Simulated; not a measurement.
Starting cell, KNbO₃ (cubic perovskite):

```
KNbO3
1.0
    3.99620     0.00000     0.00000
    0.00000     3.99620     0.00000
    0.00000     0.00000     3.99620
K Nb O
1 1 3
Direct
  0.00000   0.00000   0.00000
  0.50000   0.50000   0.50000
  0.00000   0.50000   0.50000
  0.50000   0.50000   0.00000
  0.50000   0.00000   0.50000
```

In each cell atom 3 (O, nearest neighbour Nb at 1.998 Å; its periodic images, 4.0 Å or more away, move with it) moves by s·(0.707, 0.707, 0.000) (along Cartesian [110]), the rest being held.

Computed with r2SCAN (plane waves to 500 eV, PAW, scalar-relativistic). k mesh 7×7×7 (Γ-centred), Fermi-Dirac smearing 0.05 eV. E stands for the smeared free energy. KNbO3 is run without spin polarisation. KNbO3 was relaxed with its symmetry unable to fall. This is a high-temperature form of KNbO3. ΔE is measured from the undisplaced structure.

| s (Å) | ΔE (meV/cell) |
|---|---|
| -0.200 | 129.3 |
| -0.160 | 79.8 |
| -0.120 | 43.6 |
| -0.080 | withheld |
| -0.040 | 4.7 |
| 0.000 | 0.0 |
| 0.040 | 4.7 |
| 0.080 | withheld |
| 0.120 | 43.6 |
| 0.160 | 79.8 |
| 0.200 | 129.3 |

**Question.** Fit an even polynomial form (powers 2, 4) to the given rows and predict ΔE at s = -0.080.

**Answer.** Least squares on the 9 given rows: ΔE = (2913)·s² + (7996)·s⁴, in meV/cell with s in Å; root-mean-square residual 0.01 meV/cell. At -0.080 the fit gives 19.0 meV/cell; the calculation gives 18.9 meV/cell, so the interpolation is off by 0.1 (+0.5 %). The quadratic term alone would give 18.6 meV/cell.

(For displaced atoms, the force is minus the slope of the energy, and its curvature is a force constant, which sets phonon frequencies.)
